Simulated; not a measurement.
## Zn2SeS: balancing the decomposition

Computed with DFT PBE, scalar-relativistic, plane waves, PAW. Settings: cutoff 420 eV, Γ-centred meshes spaced at most about 0.3 Å⁻¹, and about 0.25 Å⁻¹ or finer for metals (2π included), Gaussian smearing. No spin polarisation.

Energies over the elements count from the elements' standard structures at the same level, with no fitted energy shifts.

Temperature and zero-point effects are left out. The reference forms of S and Se are held partly by dispersion forces, which this level lacks.

A trial structure of Zn2SeS (reached from: random cell; relaxed: space group I-4m2 (No. 119), a = 3.590 Å, c = 11.904 Å) has a formation energy of -0.280 eV/atom. At its composition the lowest mixture among the elements and 5 reference phases computed alike (others may be missing) consists of these:

| phase | source | ΔE_f (eV/atom) |
| --- | --- | --- |
| ZnS (F-43m) | COD | -0.822 |
| ZnSe (F-43m) | Materials Project | -0.713 |

Question: Write the balanced decomposition and find its energy per atom, per formula unit and per mole of formula units.

Answer: Balancing Zn, Se and S gives Zn2SeS → ZnS + ZnSe. The left side holds 4 atoms, and the products take 2/4 (ZnS) and 2/4 (ZnSe) of them. The mixture therefore lies at 2/4 × (-0.822) + 2/4 × (-0.713) = -0.768 eV/atom. The reaction energy is -0.768 − (-0.280) = -0.488 eV/atom. Times 4 atoms that is -1.952 eV per Zn2SeS, and times 96.485 it is -188 kJ per mole of Zn2SeS. Decomposition is downhill, so the trial structure is unstable against this mixture.
